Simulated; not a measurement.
Relaxed-ion elastic tensor of GeMo$_{2}$C in space group P6_3/mmc (No. 194; Ge on 2d, Mo on 4f, C on 2a) in GPa (Voigt order), DFT-PBEsol with PAW potentials; density 8.81 g/cm³, 13.03 Å³ per atom.

```
 323   157   191   0.0   0.0   0.0
 157   323   191   0.0   0.0   0.0
 191   191   344   0.0   0.0   0.0
 0.0   0.0   0.0   114   0.0   0.0
 0.0   0.0   0.0   0.0   114   0.0
 0.0   0.0   0.0   0.0   0.0  83.0
```

Is the crystal mechanically stable?

Yes: the smallest eigenvalue of C is 83.0 GPa.

Work out the Voigt, Reuss and Hill averages.

K_V = 230, K_R = 228, K_H = 229; G_V = 92.1, G_R = 88.2, G_H = 90.2 GPa.

Give Young's modulus, Poisson's ratio, Pugh's ratio and the universal anisotropy index.

E = 9KG/(3K + G) = 239 GPa; ν = 0.33; K/G = 2.54 (ductile by the Pugh limit of 1.75); A_U = 5G_V/G_R + K_V/K_R − 6 = 0.23.

Estimate the sound speeds and the Debye temperature.

v_l = √((K + 4G/3)/ρ) = 6300 m/s, v_t = √(G/ρ) = 3200 m/s, mean 3590 m/s; Θ = (h/k)(3n/4πV)^(1/3) v_m = 454 K.

Solve the Christoffel equation for the three sound speeds along x, y, z.

Eigenvalues of C_ijkl n_j n_l equal ρv². In km/s, slowest first: x 3.07, 3.59, 6.06; y 3.07, 3.59, 6.06; z 3.59, 3.59, 6.25.

How much does each axis shrink under pressure?

Linear compressibilities β_i = Σ_j S_ij (j = 1 to 3): x 1.7, y 1.7, z 1.1 per TPa.

The start of the workflow was typed in or built on a structure type; neither database checked (COD, Materials Project) lists it. Whether it is the stable phase at ambient conditions was not checked. Symmetry was held in the PBEsol relaxation; whether a distortion lowers the energy is not shown. The run is not spin-polarised. As this level gives no gap, shear constants depend on the k-mesh and smearing (Fermi–Dirac, 0.1 eV here).

Potentials: the earlier of the program's two PAW sets. The files were generated under PBE; for other functionals the program regenerates the frozen cores, and for LDA and PBEsol the local potential too.
